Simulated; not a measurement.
HgO:
```yaml
crystal:
  lattice:
    - [3.80977, 0.00000, 0.00000]
    - [-1.90488, 3.29935, 0.00000]
    - [0.00000, 0.00000, 9.01380]
  atoms:
    - { symbol: Hg, position: [0.20747, 0.20747, 0.50000] }
    - { symbol: Hg, position: [0.79253, 0.00000, 0.83333] }
    - { symbol: Hg, position: [0.00000, 0.79253, 0.16667] }
    - { symbol: O, position: [0.58557, 0.58557, 0.00000] }
    - { symbol: O, position: [0.41443, 0.00000, 0.33333] }
    - { symbol: O, position: [0.00000, 0.41443, 0.66667] }
```

Relaxed with PBE. Special points in fractions of this cell's reciprocal vectors: Γ (0.000, 0.000, 0.000); M (0.500, 0.000, 0.000); K (0.333, 0.333, 0.000); A (0.000, 0.000, 0.500); L (0.500, 0.000, 0.500); H (0.333, 0.333, 0.500).

Q: List the band energies nearest the valence-band maximum at these points for plane-wave PAW PBE.

A: In eV from the valence-band maximum; about four levels below and three above (degenerate sets whole), none deeper than 8.9 eV; points with the same levels are listed once.

```tsv
k	below	above
Γ	-1.43 -1.43 -0.19 -0.12 -0.12	1.62 3.72 3.72
M	-1.38 -0.58 -0.34 -0.26	3.64 3.93 4.20
K	-1.85 -1.85 -0.60 -0.51 -0.51	4.20 4.77 4.77
A	-1.24 -1.24 -0.43 -0.06 -0.06	2.30 2.30 4.28
L	-1.27 -0.88 -0.53 -0.22	3.29 4.19 4.21
H	-1.66 -0.92 -0.92 -0.31	4.35 4.35 5.08
```

Space group P3_121. The first step of the workflow began from a Materials Project structure, measured or hypothetical; the Crystallography Open Database copy checked does not list it. COD files the formula under space group No. 44, 62, so this cell is another polymorph or a model. Its standing as an ambient phase is unchecked. The cell was relaxed with PBE under the symmetry of its start; whether a distortion lowers the energy is not shown. A crystal of weakly bound chains computed without a dispersion correction: the cell and the soft elastic constants depend strongly on that. Spin–orbit coupling is left out wherever it is not named.

Potentials: the later of the program's two PAW sets.
